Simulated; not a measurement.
Here is the system:

Ga₂Mo:
Space group Fddd, origin choice 1 (No. 70); a = 5.002 Å, b = 8.398 Å, c = 8.863 Å, α = β = γ = 90.00°

| atom | site | symmetry | x | y | z |
|---|---|---|---|---|---|
| Ga | 16f | .2. | 0.0000 | 0.1678 | 0.0000 |
| Mo | 8b | 222 | 0.5000 | 0.5000 | 0.5000 |
(The calculation used a cell of 6 atoms; values per cell refer to that cell.)

This is the PBE-relaxed structure.

### Question
All from PBE in a plane-wave PAW code, unless another level is named. Give the formation energy from the elements (no fitted shifts).

### Answer
-0.089 eV/atom.

### Question
Next, the density of states at the Fermi level?

### Answer
0.45 states/eV per atom (mean over ±0.08 eV).

The start of the workflow was typed in or built on a structure type; neither database checked (COD, Materials Project) lists it. Its standing as an ambient phase is unchecked. The PBE relaxation kept the symmetry of its start; its stability against distortions is not shown here. The run is not spin-polarised. Axis ratios of metals converge slowly with the k-mesh, so a and c are less sure than the volume. The references are the lowest solids computed at this level, not always the standard phases. Spin–orbit coupling is left out wherever it is not named.

Potentials: the earlier of the program's two PAW sets.
